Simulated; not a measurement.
**Data sheet: SiO2 (DFT)**

SiO2:
```cif
data_O6Si3
_chemical_formula_sum 'Si3 O6'
_space_group_name_H-M_alt 'P3121'
_space_group_IT_number 152
_space_group_name_Hall 'P 31 2"'
_cell_length_a 5.02137
_cell_length_b 5.02137
_cell_length_c 5.50995
_cell_angle_alpha 90.000
_cell_angle_beta 90.000
_cell_angle_gamma 120.000
loop_
_atom_site_label
_atom_site_type_symbol
_atom_site_symmetry_multiplicity
_atom_site_Wyckoff_symbol
_atom_site_fract_x
_atom_site_fract_y
_atom_site_fract_z
_atom_site_occupancy
Si1 Si 3 a 0.52342 0.52342 0.00000 1
O1 O 6 c 0.41447 0.25567 0.20536 1
```

Space group P3_121 (No. 152); conventional cell a = b = 5.0214 Å, c = 5.5099 Å, α = β = 90.00°, γ = 120.00°.

Method: the unnamed program at the PBE level (PAW). Geometry: relaxed at this level of theory. Other levels are named where they apply.

**Cell and energy**

- Volume per atom: 13.37 Å³
- Density: 2.49 g/cm³
- Formation energy from the elements (no fitted shifts): -2.76 eV/atom

**Electronic structure**

- Band gap = 5.68 eV (indirect)
- Valence-band maximum = at K
- Conduction-band minimum = at Γ
- Smallest direct gap on the standard path = 5.98 eV
- Electron effective mass = 0.50 mₑ (isotropic)

Symmetry was held in the PBE relaxation. The references are the lowest solids computed at this level, not always the standard phases (solids in place of the gases).

Potentials: the earlier of the program's two PAW sets.
